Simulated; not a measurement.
Hf$_{6}$O (P-31m), relaxed with PBE (plane waves, PAW): a = b = 5.5708 Å, c = 5.1309 Å, α = β = 90.00°, γ = 120.00°.

```
Item            Result
--------------  ------
ΔH_f (eV/atom)   -0.77
```

Problem. The same phase is relaxed and computed with PBEsol in the same code. What are the cell and these values now?

Solution. a = b = 5.4990 Å, c = 5.0643 Å, α = β = 90.00°, γ = 120.00°.

* **ΔH_f (eV/atom)**: -0.81

Typed or built starts, not in the databases checked: Hf6O, P-31m (Hf on 6k, O on 1a). All cells were relaxed under the symmetry of their starts (and spin orders); stability against distortions was not tested throughout. Rows with no word on spin ran without spin polarisation. Scalar-relativistic: spin–orbit coupling is off unless named, which matters more the heavier the elements.

Potentials: the earlier of the program's two PAW sets. The files were generated under PBE; for other functionals the program regenerates the frozen cores, and for LDA and PBEsol the local potential too.

The program is a plane-wave DFT code.

Formation energies count from the lowest solids of the elements computed at the same level, not from gases.
